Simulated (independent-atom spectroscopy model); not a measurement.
Calculated: angle-resolved photoelectron peak ratio of a uniform film on a substrate, with effective attenuation lengths from TPP-2M inelastic mean free paths (nominal band gaps) corrected for elastic scattering by the single-scattering albedo, Dirac-Hartree-Slater cross sections, magic-angle geometry in the dipole approximation. Angles are from the surface normal. Film CeO₂ (6.88 g/cm³) on Si (2.33 g/cm³), photon energy 5414.7 eV, peaks Ce 3p3/2 (film) and Si 1s (substrate).

Attenuation lengths: 4.99 nm for the film peak in the film, 4.31 nm for the substrate peak in the film and 6.42 nm in the substrate.

Problem. The model is R = R∞·[1 − exp(−d/(L_f cos θ))]/exp(−d/(L_s cos θ)), with L_f and L_s the lengths of the film and substrate peaks in the film, and R∞ = 0.6053 the ratio of the two bulk signals. How thick is the film?

```csv
emission angle (°),film/substrate ratio
0,99.0
10,107
20,138
30,220
```

Solution. d = 22 nm. At normal emission 1 − exp(−d/L_f) = 0.988 and exp(−d/L_s) = 0.00604, which gives R ≈ 99.0.
